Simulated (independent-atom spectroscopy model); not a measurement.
Calculated for a thin film: kinematic factor at the mean atomic weight, Rutherford cross section in the laboratory frame with L'Ecuyer screening, area = atoms × cross section. Energy loss, isotope splitting and nuclear resonances are left out, resolution is ideal, and atoms about as light as the ion give no peak. Conditions: 2 MeV ⁴He ions, scattering angle 150°.

Question: Which composition gives this spectrum?

| energy (keV) | relative intensity |
| --- | --- |
| 1614 | 2.5 |
| 1779 | 53.2 |
| 1856 | 100.0 |

In this model the signal per atom, relative to the largest, is 0.151 for the peak at 1614, 0.425 for the peak at 1779, 1.00 for the peak at 1856.

A. Ga₂Hg₇Te₈
B. Ga₂HgTe₄
C. Ga₂Hg₇Te₁₅
D. Ga₂Hg₁₂Te₁₅

Answer: D. Assignments: 1614 Ga, 1779 Te, 1856 Hg. Intensity over signal per atom gives Ga 2.5/0.151 ≈ 17, Te 53.2/0.425 ≈ 120, Hg 100.0/1.00 ≈ 100, in the ratio 2 : 15 : 12.
